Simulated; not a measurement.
BaS:
```
CELL_PARAMETERS angstrom
      0.00000     3.13559     3.13559
      3.13559     0.00000     3.13559
      3.13559     3.13559     0.00000
ATOMIC_POSITIONS crystal
  Ba 0.00000 0.00000 0.00000
  S  0.50000 0.50000 0.50000
```

Cartesian axes are those of the cell as given.

Give the high-frequency dielectric tensor and the Born effective charge tensors of the independent atoms from DFPT, DFT-LDA with PAW potentials.


ε∞:
```
5.13  0.00  0.00
0.00  5.13  0.00
0.00  0.00  5.13
```
Z* of atom 1 (Ba), rows: field, columns: displacement, in e:
```
2.63  0.00  0.00
0.00  2.63  0.00
0.00  0.00  2.63
```
Z* of atom 2 (S), rows: field, columns: displacement, in e:
```
-2.63   0.00   0.00
 0.00  -2.63   0.00
 0.00   0.00  -2.63
```

Born charges measure polarisation by displacement and can exceed static charges by far.

Space group Fm-3m (rock salt). The cell was relaxed with LDA under the symmetry of its start; phonons on a q-mesh show no instability. Scalar-relativistic: spin–orbit coupling is off unless named, which matters more the heavier the elements.

Potentials: the later of the program's two PAW sets.
